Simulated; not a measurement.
Relaxed ZrN (rock salt):

```
ZrN
1.0
    0.00000     2.29309     2.29309
    2.29309     0.00000     2.29309
    2.29309     2.29309     0.00000
N Zr
1 1
Direct
  0.00000   0.00000   0.00000
  0.50000   0.50000   0.50000
```

In each cell atom 2 (Zr, nearest neighbour N at 2.293 Å; its periodic images, 3.2 Å or more away, move with it) moves by s·(0.707, 0.707, 0.000) (along Cartesian [110]), the rest being held.

These are r2SCAN (plane waves to 500 eV, PAW, scalar-relativistic) values and carry that method's errors. k mesh 14×14×14 (Γ-centred), Fermi-Dirac smearing 0.05 eV. The energy includes the smearing's −TS. With partly filled bands, energies and forces of such displacements shift with the k mesh and the smearing. ZrN is run without spin polarisation. ZrN was relaxed with its symmetry unable to fall. The zero of ΔE is the undisplaced structure. The last digit holds for this mesh only.

| s (Å) | ΔE (meV/cell) |
|---|---|
| -0.460 | 1074.6 |
| -0.368 | 699.6 |
| -0.276 | 394.6 |
| -0.184 | withheld |
| -0.092 | 44.5 |
| 0.000 | 0.0 |
| 0.092 | 44.5 |
| 0.184 | withheld |
| 0.276 | 394.6 |
| 0.368 | 699.6 |
| 0.460 | 1074.6 |

Task: Fit an even polynomial form (powers 2, 4, 6) to the given rows and predict ΔE at s = 0.184.

Result: Least squares on the 9 given rows: ΔE = (5148)·s² + (929.4)·s⁴ + (-5939)·s⁶, in meV/cell with s in Å; root-mean-square residual 0.44 meV/cell. At 0.184 the fit gives 175.1 meV/cell; the calculation gives 175.7 meV/cell, so the interpolation is off by -0.6 (-0.3 %). The quadratic term alone would give 174.3 meV/cell.

(A displaced cell: forces are minus the slopes of the energy, force constants its curvatures, and phonons follow from these.)
